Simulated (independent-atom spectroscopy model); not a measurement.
## TaN: microprobe k-ratios

Material: TaN, density 14.3 g/cm³ (nominal value). k-ratios are calculated against notional pure-element standards by Monte Carlo with 8000 tracks; absorption is included, secondary fluorescence is not, and H to Be give no line. Absorption of lines under 1 keV comes from tables that are poor there, so their k-ratios are uncertain by tens of per cent; lines near an edge of the matrix are ill-defined too.

Beam 15 keV at normal incidence, take-off angle 52.5°.

| line | mass share (%) | k-ratio | k / mass fraction | escaping fraction | mean depth (nm) |
| --- | --- | --- | --- | --- | --- |
| Ta Lα | 92.8 | 0.879 | 0.95 | 0.98 | 75 |
| N Kα | 7.2 | 0.0359 | 0.50 | 0.22 | 140 |

Run: 0.63 s of CPU time on 1 thread of Intel(R) Xeon(R) Processor @ 2.60GHz (shared host), peak memory 0.87 GiB. The time includes the standards where they had not yet been cached.
